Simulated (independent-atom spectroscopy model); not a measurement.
X-ray reflectivity of Nb / MgO / SiO₂

Simulated: specular X-ray reflectivity by Parratt recursion with Névot-Croce roughness and Henke factors; no beam divergence or background; θ is the grazing angle of incidence, not 2θ. Photon energy 8047.8 eV; layers from the top.

```csv
layer,density (g/cm³),thickness (nm),roughness of its top (nm)
Nb,8.49,8.65,0.67
MgO,3.12,26,0.4
SiO₂,2.2,substrate,0.43
```

```
θ (°)  log₁₀ R
 0.08    -0.01
 0.11    -0.02
 0.14    -0.02
 0.17    -0.03
  0.2    -0.03
 0.23    -0.04
 0.26    -0.06
 0.29    -0.13
 0.32    -0.15
 0.35    -0.22
 0.38    -0.33
 0.41    -0.40
 0.44    -0.52
 0.47    -0.74
  0.5    -0.97
 0.53    -1.16
 0.56    -1.47
 0.59    -2.02
 0.62    -2.51
 0.65    -2.65
 0.68    -2.82
 0.71    -2.46
 0.74    -2.18
 0.77    -2.14
  0.8    -2.22
 0.83    -2.24
 0.86    -2.21
 0.89    -2.29
 0.92    -2.49
 0.95    -2.73
 0.98    -2.86
 1.01    -3.03
 1.04    -3.45
 1.07    -4.47
  1.1    -4.36
 1.13    -4.06
 1.16    -3.96
 1.19    -3.58
 1.22    -3.32
 1.25    -3.27
```

The reflectivity stays below one half from 0.38° on. Away from its ends the grid shows 3 minima deeper than 0.02 in log₁₀ R, and log₁₀ R is -3.3 at 1.25°.
